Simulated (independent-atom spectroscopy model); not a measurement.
CaTiN₂: photoelectron survey

Material: CaTiN₂, density 3.591 g/cm³ (from a cell in the Crystallography Open Database). Peak areas are calculated for a homogeneous solid (computed cross sections, dipole angular factors, TPP-2M paths, tabulated binding energies of the elements, no chemical shifts). The TPP-2M gap parameter is set to 0, which shortens the paths if the solid is an insulator. Listed are full shells bound by more than 14 eV, with kinetic energy above 150 eV and area above 1 % of the strongest (a doublet is listed only if both partners pass the cuts on binding and kinetic energy, and then whole if its stronger partner passes 1 %); Auger lines and the 2s levels of N, O and F are left out, and shallow levels are bands in real solids.

Conditions: photon energy 1486.7 eV, 60° between source and analyser.

Peaks as binding energy (eV) (assignment, relative intensity): 25.4 (Ca 3p, 12.8), 32.6 (Ti 3p, 20.6), 44.3 (Ca 3s, 9.2), 58.7 (Ti 3s, 12.3), 346.2 (Ca 2p3/2, 69.5), 349.7 (Ca 2p1/2, 35.6), 401.6 (N 1s, 75.8), 438.4 (Ca 2s, 53.9), 453.8 (Ti 2p3/2, 100.0), 460.2 (Ti 2p1/2, 51.4), 560.9 (Ti 2s, 61.2).
